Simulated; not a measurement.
One stationary structure of Pb. Space group P6₃/mmc (No. 194), hcp (Mg type). Calculation: r2SCAN (plane waves to 500 eV, PAW, scalar-relativistic).

Space group P6₃/mmc (No. 194); a = b = 3.514 Å, c = 5.802 Å, α = β = 90.00°, γ = 120.00°

| atom | site | symmetry | x | y | z |
|---|---|---|---|---|---|
| Pb | 2c | -6m2 | 0.3333 | 0.6667 | 0.2500 |

```yaml
volume_per_atom: 31.01 Å³
band_gap: no gap (metallic)
Density of states at the Fermi level: about 0.33 states/eV/atom (0.05 eV Fermi–Dirac broadening, 15×15×8 k-mesh)
shortest_distances: Pb–Pb 3.51 Å
k-mesh: 15×15×8
```

Band energies at high-symmetry points (eV from the Fermi level; labels of this space group; no spin-orbit coupling), from −5 eV up to 0.9 eV:

```tsv
point	energies
Γ	-4.25
M	-3.01 -1.60 -0.48
K	-2.71 -0.58 -0.58 0.68
A	0.69 0.69
L	-3.72 -3.72
H	-2.50 -2.50 -1.44 -1.44
```

No spin polarisation in the result.

The run could not lose the symmetry of its start; a randomly shaken copy of 4 atoms returns to this structure.

All atoms sit on sites fixed by symmetry, so only the cell could relax.

The relaxed structure has the type that Pb is known to take under pressure; here it was relaxed at zero pressure, from a generated start.
